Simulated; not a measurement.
Relaxed SnS2 (CdI2 type):

```xyz
3
Lattice="3.6609 0.0000 0.0000 -1.8304 3.1704 0.0000 0.0000 0.0000 5.9642" Properties=species:S:1:pos:R:3 pbc="T T T"
Sn     0.0000     0.0000     0.0000
S      0.0000     2.1136     1.4645
S      1.8304     1.0568     4.4997
```

Method: r2SCAN+rVV10 (plane waves to 500 eV, PAW, scalar-relativistic). k mesh 8×8×5 (Γ-centred), Fermi-Dirac smearing 0.05 eV. SnS2 was relaxed with its symmetry unable to fall.

One atom of the cell was then moved (with its periodic images), all else fixed, and the forces (eV/Å) came out as:

| atom | Fx | Fy | Fz |
|---|---|---|---|
| Sn1 | -1.184 | -0.684 | 2.290 |
| S2 | 0.209 | 0.121 | -0.895 |
| S3 | 0.976 | 0.563 | -1.396 |

### Question
Which atom was moved, and by which vector (Å)?

### Answer
Sn1, by (0.15, 0.09, -0.12), 0.21 Å in all.

(A displaced cell: forces are minus the slopes of the energy, force constants its curvatures, and phonons follow from these.)
